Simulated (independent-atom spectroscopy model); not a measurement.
Neutron scattering length density of Ag₃O

Material: Ag₃O, density 9.302 g/cm³ (from a cell in the Crystallography Open Database). Calculated from tabulated bound coherent scattering lengths (real part) and cross sections, with absorption scaled as 1/v; nuclear scattering only.

Wavelength 1 Å.

```
Scattering length density                                : 3.89 × 10⁻⁶ Å⁻²
Critical q                                               : 0.0140 Å⁻¹
Absorption coefficient                                   : 1.74 cm⁻¹
Incoherent coefficient                                   : 0.0287 cm⁻¹
N × coherent cross section (no crystal structure)        : 0.288 cm⁻¹
1/e length, absorption and incoherent                    : 5.65 mm
X-ray scattering length density at Cu Kα (rₑNΣf₁, Henke) : 69.5 × 10⁻⁶ Å⁻²
```
